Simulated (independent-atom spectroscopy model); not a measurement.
Simulated for a thin foil from relativistic binary-encounter-Bethe cross sections with tabulated yields, Coster-Kronig feeding and branching; no absorption or detector response. Only a fixed set of main lines is modelled (Kα, Kβ; from Sc Lℓ, Lη, Lα, Lβ1-4,6,15, Lγ1-3; from Gd Mα and Mβ, which are rough), and Siegbahn partners within 80 eV are merged at their weighted mean. Lines under 0.5 % are left out. Conditions: 300 keV beam, spectrum up to 10 keV.

Q: Which composition gives this spectrum?

| energy (keV) | relative intensity |
| --- | --- |
| 0.395 | 6.1 |
| 0.401 | 2.2 |
| 0.452 | 14.8 |
| 0.458 | 5.5 |
| 0.525 | 100.0 |
| 0.529 | 2.0 |
| 4.509 | 69.8 |
| 4.932 | 9.1 |
| 5.177 | 2.7 |
| 5.817 | 0.79 |
| 5.843 | 65.6 |
| 6.438 | 4.4 |
| 6.457 | 29.3 |
| 6.571 | 6.3 |
| 6.617 | 0.62 |
| 6.844 | 11.0 |
| 7.484 | 5.1 |
| 7.784 | 2.6 |

In this model the signal per atom, relative to the largest, is 1.00 for the peak at 4.509, 0.477 for the peak at 0.525, 0.940 for the peak at 5.843.

A. Eu₂TiO₄
B. Eu₃Ti₂O₇
C. EuTiO₃
D. Eu₄Ti₃O₁₀

A: C. Assignments: 0.395 Ti Lℓ, 0.401 Ti Lη, 0.452 Ti Lα1,2, 0.458 Ti Lβ1, 0.525 O Kα1,2, 0.529 Ti Lβ3,4, 4.509 Ti Kα1,2, 4.932 Ti Kβ1,3, 5.177 Eu Lℓ, 5.817 Eu Lη, 5.843 Eu Lα1,2, 6.438 Eu Lβ4, 6.457 Eu Lβ1, 6.571 Eu Lβ3, 6.617 Eu Lβ6, 6.844 Eu Lβ2,15, 7.484 Eu Lγ1, 7.784 Eu Lγ2,3. Intensity over signal per atom gives Ti 69.8/1.00 ≈ 70, O 100.0/0.477 ≈ 210, Eu 65.6/0.940 ≈ 70, in the ratio 1 : 3 : 1.
